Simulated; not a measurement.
# Varying the input for CsI

The reference input for the program (plane-wave DFT with PAW):

```yaml
crystal:
  lattice:
    - [0.0, 3.905081252, 3.905081252]
    - [3.905081252, 0.0, 3.905081252]
    - [3.905081252, 3.905081252, 0.0]
  atoms:
    - { symbol: Cs, position: [0.0, 0.0, 0.0] }
    - { symbol: I, position: [0.5, 0.5, 0.5] }
basis:
  ecutwfc: 420
kpoints:
  mp_grid: { grid: [4, 4, 4] }
hamiltonian:
  xc: pbe
scf:
  occupations: { method: gaussian, width: 0.1 }
output:
  forces: true
  stress: true
  eigenvalues: true
```

Command:

```bash
dft run input.yaml --threads 1 --pin off --max-ram 1331MiB --backend cpu --events-out ev --progress --plain --runs-dir out
```

The run converges in 6 SCF iterations on 8 irreducible k-points: pressure 0.15 GPa, gap on the sampled k-points 3.91 eV.

Settings here are deliberately varied, not converged. Each trial's input is given as a difference from the reference's; energies are extrapolated to zero smearing where there is one, and pressure is positive in compression.

Trial 1:

```diff
 scf:
+  n_extra_bands: 5
```

The run converges in 6 SCF iterations on 8 irreducible k-points: the reference's energy to 0.01 meV per atom, pressure 0.15 GPa, gap on the sampled k-points 3.91 eV.

Trial 2:

```diff
-basis:
-  ecutwfc: 420
+basis: {}
 kpoints:
-  mp_grid: { grid: [4, 4, 4] }
+  mp_grid: { grid: [1, 1, 1], shift: [0.95, 0.0, 0.76] }
 hamiltonian:
-  xc: pbe
+  xc: lda
 scf:
-  occupations: { method: gaussian, width: 0.1 }
+  occupations: { method: fixed }
+  lower_state_search: "off"
+  n_extra_bands: 1
+  mixing: { preconditioner: none }
+  max_iter: 73
```

The run converges in 6 SCF iterations on 1 irreducible k-point: pressure 0.04 GPa, gap on the sampled k-points 4.49 eV.

Trial 3 (one atom moved):

```diff
 crystal:
   atoms:
-    - { symbol: I, position: [0.5, 0.5, 0.5] }
+    - { symbol: I, position: [0.4359808455, 0.5640191545, 0.5640191545] }
 scf:
-  occupations: { method: gaussian, width: 0.1 }
+  occupations: { method: fixed }
```

The run converges in 6 SCF iterations on 13 irreducible k-points: energy 63.6 meV per atom above the reference, pressure 0.83 GPa, largest force 0.645 eV/Å, gap on the sampled k-points 3.93 eV.

Trial 4 (volume scaled):

```diff
 crystal:
   lattice:
-    - [0.0, 3.905081252, 3.905081252]
-    - [3.905081252, 0.0, 3.905081252]
-    - [3.905081252, 3.905081252, 0.0]
+    - [0.0, 4.0065570064, 4.0065570064]
+    - [4.0065570064, 0.0, 4.0065570064]
+    - [4.0065570064, 4.0065570064, 0.0]
 basis:
+  ecutrho_ratio: 3
 scf:
+  self_checks: high
```

The run converges in 6 SCF iterations on 8 irreducible k-points: energy 4.66 meV per atom above the reference, pressure -0.42 GPa, gap on the sampled k-points 3.75 eV. It warns that the density cutoff lies under the recommended one.

Trial 5 (one atom moved):

```diff
 crystal:
   atoms:
-    - { symbol: Cs, position: [0.0, 0.0, 0.0] }
+    - { symbol: Cs, position: [0.0640191545, 0.0640191545, -0.0640191545] }
 kpoints:
-  mp_grid: { grid: [4, 4, 4] }
+  mp_grid: { grid: [5, 1, 4] }
 scf:
-  occupations: { method: gaussian, width: 0.1 }
+  occupations: { method: tetrahedron_uncorrected }
+  lower_state_search: standard
```

The run converges in 6 SCF iterations on 11 irreducible k-points: energy 120 meV per atom above the reference, pressure 0.90 GPa, largest force 0.492 eV/Å, gap on the sampled k-points 3.90 eV. It warns that the printed bands weren't solved further after the SCF; that the mesh lowers the symmetry.

Trial 6:

```diff
 basis:
-  ecutwfc: 420
+  ecutwfc: 440
 hamiltonian:
-  xc: pbe
+  xc: pbesol
 scf:
+  mixing: { ndim: 6, preconditioner: kerker_dos }
+  max_iter: 75
```

The run converges in 6 SCF iterations on 8 irreducible k-points: pressure -0.56 GPa, gap on the sampled k-points 3.79 eV.

Trial 7:

```diff
 basis:
-  ecutwfc: 420
+  ecutwfc: 240
 kpoints:
-  mp_grid: { grid: [4, 4, 4] }
+  mp_grid: { kspacing: 1.2 }
 hamiltonian:
+  dispersion: d3bjatm
```

The run converges in 6 SCF iterations on 3 irreducible k-points: pressure -0.21 GPa (unreliable at so low a cutoff), gap on the sampled k-points 3.87 eV. It warns that the cutoff lies under the recommended one, 420 eV for these potentials.

Trial 8:

```diff
 crystal:
+  symmetry: { time_reversal: false }
 basis:
-  ecutwfc: 420
+  ecutwfc: 600
+  precision: f64
 kpoints:
-  mp_grid: { grid: [4, 4, 4] }
+  mp_grid: { kspacing: 1.4 }
 hamiltonian:
-  xc: pbe
+  xc: revpbe
 scf:
-  occupations: { method: gaussian, width: 0.1 }
+  occupations: { method: fermi_dirac, width: "0.02 Ry" }
+  eigensolver: { real_solve: false }
+  max_iter: 88
```

The program refuses the input:

```text
Error: inconsistent input (crystal.symmetry.time_reversal, crystal.symmetry.detect): time_reversal: false is refused where crystal.symmetry.detect is not typed false — with detection left on, false cannot take time reversal from the run: detection, or the section that takes its place, decides whether it is kept …
```

Next try, with these keys changed back:

```diff
 crystal:
-  symmetry: { time_reversal: false }
```

The run converges in 6 SCF iterations on 1 irreducible k-point: pressure 5.98 GPa.

Trial 9:

```diff
 kpoints:
-  mp_grid: { grid: [4, 4, 4] }
+  mp_grid: { grid: [1, 1, 1] }
 output:
-  forces: true
+  forces: false
+dielectric:
+  field_mesh: kpoints
```

The program refuses the input:

```text
Error: dielectric: with output.stress: true / relax.cell: / md.ensemble: npt_langevin / elastic: — a dielectric run assembles no stress — the request is not carried onto its reference SCF, so the run would end without the tensor the deck asked for; drop the stress request and compute the stress in a separate scf run of the same crystal
```

Next try, with these keys changed back:

```diff
-dielectric:
-  field_mesh: kpoints
```

The run converges in 7 SCF iterations on 1 irreducible k-point: energy 1.06 eV per atom above the reference, pressure 5.49 GPa, gap on the sampled k-points 3.31 eV.

Trial 10:

```diff
 kpoints:
-  mp_grid: { grid: [4, 4, 4] }
+  mp_grid: { grid: [1, 1, 3], shift: [0.25, 0.25, 0.25] }
 scf:
-  occupations: { method: gaussian, width: 0.1 }
+  occupations: { method: fixed }
```

The run converges in 6 SCF iterations on 3 irreducible k-points: energy 81.1 meV per atom above the reference, pressure 0.41 GPa, gap on the sampled k-points 4.82 eV. It warns that the mesh lowers the symmetry.

Trial 11 (volume scaled):

```diff
 crystal:
   lattice:
-    - [0.0, 3.905081252, 3.905081252]
-    - [3.905081252, 0.0, 3.905081252]
-    - [3.905081252, 3.905081252, 0.0]
+    - [0.0, 4.2066212584, 4.2066212584]
+    - [4.2066212584, 0.0, 4.2066212584]
+    - [4.2066212584, 4.2066212584, 0.0]
 scf:
+  n_extra_bands: 1
```

The run converges in 6 SCF iterations on 8 irreducible k-points: energy 53.1 meV per atom above the reference, pressure -1.01 GPa, gap on the sampled k-points 3.48 eV.

Trial 12:

```diff
 kpoints:
+  band_path: { path: [VBM, CBM], npoints: 5 }
 hamiltonian:
-  xc: pbe
+  xc: lda
```

The run converges in 6 SCF iterations on 8 irreducible k-points: pressure -1.28 GPa, gap on the sampled k-points 3.54 eV.

Wall time of the runs with 2 atoms in the input, where recorded: PBE+D3(BJ)+ATM single point, 1.4 s; revPBE single point, 2.6 s; PBE single point (8 runs), 1.7 to 6 s each; PBEsol single point, 3.6 s; LDA single point (2 runs), 1.6 to 8 s each. They ran on one thread (processor not recorded). Each time covers all that its run computed. The program was a development build.
